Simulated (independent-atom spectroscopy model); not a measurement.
**LaMo₆Se₈: ion backscattering**

Material: LaMo₆Se₈, density 6.965 g/cm³ (from a DFT-relaxed cell). Simulated ion backscattering from a thin film (Rutherford cross sections with L'Ecuyer screening, mean atomic weights, no energy loss or resonances); ideal resolution, and atoms about as light as the ion give no peak.

Conditions: 2 MeV ⁷Li ions, scattering angle 120°.

| energy (keV) | assignment | relative intensity | kinematic factor | cross section (b/sr) |
| --- | --- | --- | --- | --- |
| 1531 | Se | 87.4 | 0.7654 | 5.89 |
| 1605 | Mo | 100.0 | 0.8027 | 8.98 |
| 1719 | La | 30.6 | 0.8593 | 16.5 |

Problem. How do the shares of the listed intensity compare with the atomic fractions?

Solution. Mo: 45.9 % of the intensity, 40.0 % of the atoms; Se: 40.1 % of the intensity, 53.3 % of the atoms; La: 14.0 % of the intensity, 6.7 % of the atoms. The Rutherford cross section grows roughly as Z².
